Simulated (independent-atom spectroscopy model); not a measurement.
X-ray fluorescence of BaH₅ClO₃

Material: BaH₅ClO₃, density 3.087 g/cm³ (from a DFT-relaxed cell). Calculated with the Sherman equation for a thick sample under monochromatic light: primary fluorescence only, ideal detector. Only a fixed set of main lines is modelled (Kα, Kβ; from Sc Lℓ, Lη, Lα, Lβ1-4,6,15, Lγ1-3; from Gd Mα and Mβ, which are rough), and Siegbahn partners within 80 eV are merged at their weighted mean. Lines under 1 keV or 0.3 % are left out.

Conditions: 59.54 keV photons, incidence 60°, take-off 40° from the surface.

```
energy (keV)  assignment  relative intensity  depth (μm)
       4.465    Ba Lα1,2                0.36         7.0
      31.817      Ba Kα2                53.2         220
      32.194      Ba Kα1               100.0         220
      36.353    Ba Kβ1,3                34.9         260
      37.257      Ba Kβ2                 7.7         270
```

The depth is the 1/e sampling depth of each line in this geometry.

No peak is listed for H, Cl, O: its lines are not excited, lie outside the range or fall under the cut.
